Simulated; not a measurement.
A starting guess for Ta:

```
CELL_PARAMETERS angstrom
      0.00000     3.06456     3.06456
      3.06456     0.00000     3.06456
      3.06456     3.06456     0.00000
ATOMIC_POSITIONS crystal
  Ta 0.00000 0.00000 0.00000
  Ta 0.25000 0.25000 0.25000
```

**Question.** What pressure does the unnamed program at the PBE level (PAW) find here?

**Answer.** -0.8 GPa.

**Question.** Cell and atoms are relaxed under the start's symmetry. What changes?

**Answer.** The volume shrinks by 1.1 % and the energy changes by -1 meV/atom; space group Fd-3m. Structure at the end of this first relaxation, on a coarse k-mesh:
```
CELL_PARAMETERS angstrom
      0.00000     3.05310     3.05310
      3.05310     0.00000     3.05310
      3.05310     3.05310     0.00000
ATOMIC_POSITIONS crystal
  Ta 0.00000 0.00000 0.00000
  Ta 0.25000 0.25000 0.25000
```

The start of the workflow was typed in or built on a structure type; neither database checked (COD, Materials Project) lists it. It is not the phase usual at ambient conditions (space group No. 229). The cell was relaxed with PBE under the symmetry of its start; whether a distortion lowers the energy is not shown. No spin polarisation was allowed. Spin–orbit coupling is left out wherever it is not named.

Potentials: the later of the program's two PAW sets.
